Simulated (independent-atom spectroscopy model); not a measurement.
**X-ray reflectivity of CuO / SiO₂**

Calculated: specular X-ray reflectivity by Parratt recursion with Névot-Croce roughness and Henke factors; no beam divergence or background; θ is the grazing angle of incidence, not 2θ. Photon energy 6930.3 eV; layers from the top.

| layer | density (g/cm³) | thickness (nm) | roughness of its top (nm) |
| --- | --- | --- | --- |
| CuO | 5.59 | 1.88 | 0.53 |
| SiO₂ | 2.2 | substrate | 0.63 |

```
θ (°)  log₁₀ R
  0.1    -0.01
 0.15    -0.01
  0.2    -0.02
 0.25    -0.10
  0.3    -0.84
 0.35    -1.16
  0.4    -1.38
 0.45    -1.55
  0.5    -1.70
 0.55    -1.84
  0.6    -1.96
 0.65    -2.07
  0.7    -2.17
 0.75    -2.27
  0.8    -2.37
 0.85    -2.46
  0.9    -2.55
 0.95    -2.64
    1    -2.73
 1.05    -2.82
  1.1    -2.91
 1.15    -3.00
  1.2    -3.09
 1.25    -3.18
  1.3    -3.27
 1.35    -3.36
  1.4    -3.45
 1.45    -3.54
  1.5    -3.64
 1.55    -3.74
  1.6    -3.83
 1.65    -3.93
  1.7    -4.03
 1.75    -4.14
  1.8    -4.24
 1.85    -4.35
  1.9    -4.46
 1.95    -4.57
    2    -4.68
 2.05    -4.80
  2.1    -4.92
 2.15    -5.03
  2.2    -5.15
 2.25    -5.27
  2.3    -5.39
 2.35    -5.51
  2.4    -5.63
 2.45    -5.75
  2.5    -5.86
 2.55    -5.96
```

The reflectivity stays below one half from 0.3° on. Away from its ends the grid shows no minima deeper than 0.02 in log₁₀ R, and log₁₀ R is -6.0 at 2.55°.
